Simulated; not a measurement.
**La2SiF: competing structures**

Method: DFT PBE, scalar-relativistic, plane waves, PAW. Settings: cutoff 420 eV, Γ-centred meshes spaced at most about 0.3 Å⁻¹, and about 0.25 Å⁻¹ or finer for metals (2π included), Gaussian smearing. No spin polarisation.

Energies over the elements count from the elements' standard structures at the same level (F₂ as a molecule), with no fitted energy shifts.

These are static total energies at zero pressure. Larger cells and other orderings weren't all tried, so the list isn't exhaustive. In P4/mmm, P-6m2, Pmmm, Cmmm an odd number of electrons in the primitive cell allows no gap without spin; a larger cell or a magnetic state could open one. A magnetic state wasn't ruled out in cells without spin, among them P4/mmm, P-6m2, Pmmm, Cmmm.

Invented guesses were relaxed alike, and ends that match in structure were merged. ΔE counts from the first row. Coordination counts La or Si atoms around F (for each partner element, those within 1.25 times its shortest distance or 1.15 times the sum of covalent radii, where it is the nearest in units of that sum or under 1.3; a plus sign parts groups by distance over the sum of covalent radii). The ends were matched against large subsets of the Crystallography Open Database and the Materials Project, so a missing match doesn't prove that a structure is unreported.

| # | reached from | type and space group | atoms | Å³/atom | coordination | ΔE (meV/atom) | gap on mesh (eV) | in databases |
| --- | --- | --- | --- | --- | --- | --- | --- | --- |
| 1 | LiNiH2 type (P4/mmm) | P4/mmm (No. 123) | 4 | 25.2 | F 4 | 0 | 0.00 | no match |
| 2 | Co2SbAs type (P-6m2) | P-6m2 (No. 187) | 4 | 26.0 | F 6 | 245 | 0.00 | no match |
| 3 | SrAgO2 type (I4/mcm) | I4/mcm (No. 140) | 8 | 24.7 | F 4 | 439 | 0.00 | no match |
| 4 | TmCuSb2 type (P4/nmm) | P4/nmm (No. 129) | 8 | 31.4 | F 4 | 662 | 0.00 | no match |
| 5 | KAuO2 type (Pmmm) | Pmmm (No. 47) | 4 | 24.2 | F 8 | 722 | 0.00 | no match |
| 6 | random cell | Cmmm (No. 65) | 4 | 27.7 | F 2+2 | 1225 | 0.00 | no match |

The lowest: Space group P4/mmm (No. 123), tetragonal, a = 5.048 Å, c = 3.961 Å. La has 2 F at 2.52 Å and 4 Si at 3.21 Å; around Si lie 8 La at 3.21 Å; F is surrounded by 4 La at 2.52 Å. Its energy over the elements is −1.66 eV/atom. Whether it is stable depends on the other phases of the system, which aren't compared here. An observed structure of this formula, if there is one, may be missing.

```
La Si F
1.0
     5.04783    0.00000    0.00000
     0.00000    5.04783    0.00000
     0.00000    0.00000    3.96128
La Si F
2 1 1
Direct
  0.00000 0.50000 0.00000
  0.50000 0.00000 0.00000
  0.50000 0.50000 0.50000
  0.00000 0.00000 0.00000
```

The second: Space group P-6m2 (No. 187), hexagonal, a = 4.160 Å, c = 6.939 Å. Around La lie 3 F at 2.96 Å, 3 Si at 2.97 Å and 2 La at 3.45–3.49 Å; around Si lie 6 La at 2.97 Å; around F lie 6 La at 2.96 Å. Counting La or Si atoms around F, the first has F 4 and the second has F 6. Shaken at random and relaxed again, row 1 came back. Cells without such a test can be saddle points. Some structure types and database cells were kept out of the candidates from the start, so a known form may be missing.
